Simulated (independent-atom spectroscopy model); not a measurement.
**X-ray reflectivity of CuO / GaN**

Simulated: specular X-ray reflectivity by Parratt recursion with Névot-Croce roughness and Henke factors; no beam divergence or background; θ is the grazing angle of incidence, not 2θ. Photon energy 8047.8 eV; layers from the top.

```
layer  density (g/cm³)  thickness (nm)  roughness of its top (nm)
  CuO             5.74            2.94                       0.17
  GaN             6.15       substrate                       0.28
```

(θ (°), log₁₀ R): (0.100, -0.01), (0.150, -0.01), (0.200, -0.01), (0.250, -0.02), (0.300, -0.04), (0.350, -0.50), (0.400, -1.08), (0.450, -1.44), (0.500, -1.72), (0.550, -1.95), (0.600, -2.15), (0.650, -2.33), (0.700, -2.49), (0.750, -2.63), (0.800, -2.76), (0.850, -2.88), (0.900, -2.98), (0.950, -3.08), (1.000, -3.17), (1.050, -3.25), (1.100, -3.32), (1.150, -3.40), (1.200, -3.46), (1.250, -3.53), (1.300, -3.59), (1.350, -3.65), (1.400, -3.72), (1.450, -3.78), (1.500, -3.84), (1.550, -3.90), (1.600, -3.96), (1.650, -4.02), (1.700, -4.09), (1.750, -4.15), (1.800, -4.21), (1.850, -4.27), (1.900, -4.34), (1.950, -4.40), (2.000, -4.46), (2.050, -4.51), (2.100, -4.57), (2.150, -4.62), (2.200, -4.67), (2.250, -4.72), (2.300, -4.77), (2.350, -4.81), (2.400, -4.85), (2.450, -4.88), (2.500, -4.92), (2.550, -4.95), (2.600, -4.98), (2.650, -5.01), (2.700, -5.04), (2.750, -5.08), (2.800, -5.11), (2.850, -5.14), (2.900, -5.17), (2.950, -5.21), (3.000, -5.24), (3.050, -5.28)

The reflectivity stays below one half from 0.35° on. Away from its ends the grid shows no minima deeper than 0.02 in log₁₀ R, and log₁₀ R is -5.3 at 3.05°.
